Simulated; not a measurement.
Clean, relaxed (001) surface of LiPt, space group P-6m2 (No. 187) (top face towards +c; atoms held fixed, by place in the list: 1, 2):

```xyz
5
Lattice="2.7196 0.0000 0.0000 -1.3598 2.3552 0.0000 0.0000 0.0000 25.4127" Properties=species:S:1:pos:R:3 pbc="T T T"
Li    0.0000    0.0000    8.5000
Pt    1.3598    0.7851   10.6032
Li    0.0000    0.0000   12.7294
Pt    1.3598    0.7851   14.8671
Li    0.0000    0.0000   16.8901
```

Method: DFT PBEsol, scalar-relativistic, plane waves, PAW. Plane waves to 420 eV, a k mesh through Γ of 12×12×1 on the computed 5-atom cell and Gaussian smearing (0.10 eV); no spin polarisation. A dipole correction removes the field between periodic images along c.

B (atom) is adsorbed on the top face, one adsorbate per 6.4 Å², and relaxed from 3 starting sites (fractions of a and b). E_ads counts from the clean slab and the free adsorbate (spin-polarised where it has unpaired electrons); negative means bound. Heights count from the highest slab atom after relaxation. Δφ is the top face's. Δp counts per cell along +c. Bonded neighbours lie within 1.25 times the sum of covalent radii (1.35 for H) and, on that scale, within 12 % of the closest. With the adsorbate the cell is lengthened along c to keep the vacuum.

```json
{"start": "top (Li) at (0.00, 0.00)", "ends at": "(0.00, 0.00), 1 bonded neighbour (Li)", "E_ads (eV)": "-3.24", "height (Å)": "2.26", "shortest contact": "B–Li 2.26 Å", "Δφ (eV)": "+1.65", "Δp (e·Å)": "-0.064"}
{"start": "hollow (Li-Li-Li) at (0.33, 0.67)", "ends at": "(0.33, 0.67), 3 bonded neighbours (Li)", "E_ads (eV)": "-3.60", "height (Å)": "1.77", "shortest contact": "B–Li 2.36 Å", "Δφ (eV)": "+1.77", "Δp (e·Å)": "-0.063"}
{"start": "bridge (Li-Li) at (0.50, 0.00)", "ends at": "(0.67, 0.33), 3 bonded neighbours (Li)", "E_ads (eV)": "-3.62", "height (Å)": "1.75", "shortest contact": "B–Li 2.35 Å", "Δφ (eV)": "+1.77", "Δp (e·Å)": "-0.062"}
```

Among the sites tried, the lowest end comes from the bridge (Li-Li) at (0.50, 0.00) start; the hollow (Li-Li-Li) at (0.33, 0.67) start ended within 0.02 eV of it, though not always at the same place; other sites may lie lower.

Each end is the local minimum or symmetric point that its start leads to.

For at least one of the starts the bottom face's work function also shifts by over 0.1 eV: the slab is too thin to screen the adsorbate, so the work functions aren't converged with thickness.

The adsorbed runs have no spin polarisation, so weakly bound open-shell ends lie too high.

Wall times, where recorded: PBEsol relaxation (4 runs, 5 to 6 atoms), 18 to 91 s each on one thread (processor not recorded); PBEsol cell relaxation (2 atoms), 43 s on one thread of Intel Xeon Platinum 8375C (Ice Lake); PBEsol single point, 2.8 min on one thread (processor not recorded). Each time covers all that its run computed. Some hosts were shared with other jobs. The program was a development build.
